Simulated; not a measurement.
**TlAt (space group Fm-3m, from a cell of TlI)**

Level of theory: DFT, PBEsol, scalar-relativistic, no spin polarisation; plane waves to 600 eV with PAW datasets, 8×8×8 k-mesh, Gaussian smearing of 0.05 eV; PAW files: the program's generated set soft_2.

```yaml
crystal:
  lattice:
    - [0.00000, 3.55116, 3.55116]
    - [3.55116, 0.00000, 3.55116]
    - [3.55116, 3.55116, 0.00000]
  atoms:
    - { symbol: At, position: [0.50000, 0.50000, 0.50000] }
    - { symbol: Tl, position: [0.00000, 0.00000, 0.00000] }
```

The structure was built from a prototype; whether the compound forms in it isn't claimed.

At this volume the pressure is -0.79 GPa; it isn't quite the equilibrium of this level of theory.

The cell has space group Fm-3m (read at 0.01 Å). In it the stress is -0.79, -0.79, -0.79, 0.00, 0.00, 0.00 GPa and the largest force component 0.000 eV/Å. Each change below starts from this cell, without further relaxation. Stress is in GPa, positive in compression, in the order xx, yy, zz, yz, xz, xy; energies are counted from the cell above.

Task: What happens when atom 1 (At) is moved by 0.05 Å along y?

Result: The energy changes by 0.7 meV per cell, and the force on it along the shift is -0.0295 eV/Å (−F/u = 0.59 eV/Å²). Stress: -0.79, -0.76, -0.79, 0.00, 0.00, 0.00.
```
atom  Fx (eV/Å)      Fy     Fz
 At1      0.000  -0.029  0.000
 Tl2      0.000   0.030  0.000
```

Task: What stress follows from an engineering strain of 2 % in yz, atoms carried along?

Result: -0.79, -0.79, -0.79, -0.06, 0.00, 0.00 GPa; the energy changes by 0.3 meV per cell. The gap on the mesh goes from 1.49 eV to 1.44 eV.
The change of the stress over the strain gives a clamped-atom stiffness of about 3.1 GPa for this component.

Kohn–Sham gaps of semilocal functionals lie under measured ones, often by a third or more. Spin–orbit coupling, which matters for such heavy elements, is left out. The cutoff lies a little under the one recommended for one of the datasets.

Cost: 3 timed runs behind this (PBEsol single point; inputs of 2 atoms) took 3.7 to 4.7 s of wall time each, on 4 threads (processor not recorded). The program was a development build.
